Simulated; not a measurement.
A starting guess for BeSe:

```
CELL_PARAMETERS angstrom
      2.82430     0.00000     0.00000
      0.00000     2.82430     0.00000
      0.00000     0.00000     2.82430
ATOMIC_POSITIONS crystal
  Be 0.00000 0.00000 0.00000
  Se 0.50000 0.50000 0.50000
```

Question: What pressure does DFT-PBEsol with PAW potentials find here?

Answer: 31.6 GPa.

Question: Cell and atoms are relaxed under the start's symmetry. What changes?

Answer: The volume grows by 27.3 % and the energy changes by -259 meV/atom; space group Pm-3m. Structure at the end of this first relaxation, on a coarse k-mesh:
```
CELL_PARAMETERS angstrom
      3.06085     0.00000     0.00000
      0.00000     3.06085     0.00000
      0.00000     0.00000     3.06085
ATOMIC_POSITIONS crystal
  Be 0.00000 0.00000 0.00000
  Se 0.50000 0.50000 0.50000
```

A made-up cell: these elements were put on the sites of a structure type; neither database checked (COD, Materials Project) lists it. COD files the formula under space group No. 216, so this cell is another polymorph or a model. Its standing as an ambient phase is unchecked. The PBEsol relaxation kept the symmetry of its start. At this level the phase is dynamically unstable (imaginary phonons).

Potentials: the earlier of the program's two PAW sets. The files were generated under PBE; for other functionals the program regenerates the frozen cores, and for LDA and PBEsol the local potential too.
